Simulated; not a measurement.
The relaxation started from an entry of Materials Project.

The end point of a relaxation of Nb$_{2}$C. Computed with PBEsol (plane waves to 420 eV, PAW, scalar-relativistic).

```cif
data_C4Nb8
_chemical_formula_sum 'Nb8 C4'
_space_group_name_H-M_alt 'P 1'
_space_group_IT_number 1
_cell_length_a 10.86798
_cell_length_b 3.07371
_cell_length_c 4.94729
_cell_angle_alpha 90.000
_cell_angle_beta 90.000
_cell_angle_gamma 90.000
loop_
_space_group_symop_operation_xyz
  'x, y, z'
loop_
_atom_site_label
_atom_site_type_symbol
_atom_site_fract_x
_atom_site_fract_y
_atom_site_fract_z
_atom_site_occupancy
Nb1 Nb 0.29599 0.75000 0.73647 1
Nb2 Nb 0.70401 0.25000 0.26353 1
Nb3 Nb 0.20401 0.25000 0.23647 1
Nb4 Nb 0.79599 0.75000 0.76353 1
Nb5 Nb 0.54502 0.25000 0.75408 1
Nb6 Nb 0.45498 0.75000 0.24592 1
Nb7 Nb 0.95498 0.75000 0.25408 1
Nb8 Nb 0.04502 0.25000 0.74592 1
C1 C 0.37523 0.25000 0.99164 1
C2 C 0.62477 0.75000 0.00836 1
C3 C 0.12477 0.75000 0.49164 1
C4 C 0.87523 0.25000 0.50836 1
```

### Question
Find the space group and the Wyckoff positions (tolerance 0.01 Å).

### Answer
Space group Pnma (No. 62); a = 10.868 Å, b = 3.074 Å, c = 4.947 Å, α = β = γ = 90.00°

```json
[
 {"atom": "Nb", "site": "4c", "symmetry": ".m.", "x": "0.2040", "y": "0.2500", "z": "0.2365"},
 {"atom": "Nb", "site": "4c", "symmetry": ".m.", "x": "0.0450", "y": "0.2500", "z": "0.7459"},
 {"atom": "C", "site": "4c", "symmetry": ".m.", "x": "0.1248", "y": "0.7500", "z": "0.4916"}
]
```

### Question
Give the shortest distances between elements (the closest pairs, up to four, under 3.6 Å).

### Answer
C–Nb 2.17 Å; Nb–Nb 2.98 Å; C–C 3.07 Å.

- Volume per atom: 13.77 Å³
- Density: 7.95 g/cm³
- Band gap: no gap (metallic)
- Density of states at the Fermi level: about 0.28 states/eV/atom (0.05 eV Fermi–Dirac broadening, 4×12×8 k-mesh)

No spin polarisation in the result.

The run could not lose the symmetry of its start; a randomly shaken copy of 12 atoms returns to this structure.
